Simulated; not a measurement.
MnF$_{2}$ (rutile, P4_2/mnm) at seven volumes, DFT-r²SCAN with PAW potentials, shape and atoms relaxed at each. One row is withheld.

```tsv
V (Å³/atom)	P (GPa)	gap on the k-mesh (eV)
11.835	11.26	2.81
12.225	6.87	2.88
12.615	3.15	2.94
13.005	0.00	3.00
13.395	?	?
13.785	-4.85	3.00
14.176	-6.64	2.99
```

### Question
Fit the shown pressures and predict the withheld one.

### Answer
P = (3/2)B₀(x^(7/2) − x^(5/2))[1 + (3/4)(B′ − 4)(x − 1)] with x = (V₀/V)^(2/3). Least squares on the six rows gives V₀ = 13.007 Å³/atom, B₀ = 95.2 GPa, B′ = 4.79. At V = 13.395, x = 0.9806 and P = -2.61 GPa. The run itself gave -2.65 GPa.

### Question
Do the same for the gap.

### Answer
A parabola in y = ln(V/V₀) gives E_g = 2.99 + (0.9)y + (-10)y² eV; at y = 0.0294 that is 3.00 eV. The run gave 3.00 eV.

The cell was relaxed with r²SCAN under the symmetry of its start, as lowered by the spin order. Spin order of the final state: antiferromagnetic, chosen from 5 collinear starts compared on coarse meshes (ties went to the first, and starts can fall back to one state), not a proven ground state. Other orbital occupations within this spin state were not tried. No Hubbard U is applied.

Potentials: the later of the program's two PAW sets.
